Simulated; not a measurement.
**Formation energy of ThSc**

The computed numbers are results of PBEsol, scalar-relativistic (no spin polarisation) in a plane-wave PAW code at 420 eV, Γ-centred 10×10×10 mesh, 0.05 eV Gaussian smearing; PAW files: the program's generated set soft_2.

The chain of runs began from a structure of the Materials Project database, expanded in volume; all values here are this work's own. Such entries can be computed or ordered models and not known phases.

It takes space group R-3m (No. 166, trigonal). Conventional cell: a = 3.422 Å, b = 3.422 Å, c = 15.931 Å, α = 90.00°, β = 90.00°, γ = 120.00°. Sc (site symmetry -3m) has 6 Th at 3.31 Å and 6 Sc at 3.42 Å as nearest neighbours. Around Th (site symmetry -3m) lie 6 Sc at 3.31 Å and 6 Th at 3.42 Å. (Neighbours are counted to 15 % beyond the shortest distance.)

The elements were computed in their standard states with the same datasets, cutoff and functional (metals past bismuth relaxed, though not below 94.5 % of their measured volumes, the rest of the way estimated from pressure and bulk modulus). Total energies depend on the potentials used, so only differences within one code and one set of settings carry meaning.

Energy of the relaxed cell (2 atoms, smearing extrapolated to zero): -15167.396 eV. Elements, in eV/atom: Sc -2111.370, Th -13056.138.

**Question.** What is the formation energy?

**Answer.** [-15167.396 − (1 × -2111.370 + 1 × -13056.138)] / 2 = 0.06 eV/atom, or 5 kJ per mole of atoms.

The value is for 0 K, without zero-point energy. A positive value means that this structure is unstable even against the elements at this level.

With 23 valence electrons in the calculation's cell and no magnetic order, the bands, two electrons each, can't all be full or empty: band theory demands a metal. (Only strong correlation, outside this picture, could make a Mott insulator of it.)

These numbers lack spin–orbit coupling.

The PBEsol single point behind this (2 atoms in its input) needed 12 s of wall time on 4 threads (processor not recorded). The command was `dft run input.yaml --threads 4 --pin off --max-ram 4096MiB --backend cpu --events-out ev --progress --plain --runs-dir out`. The program was a development build.
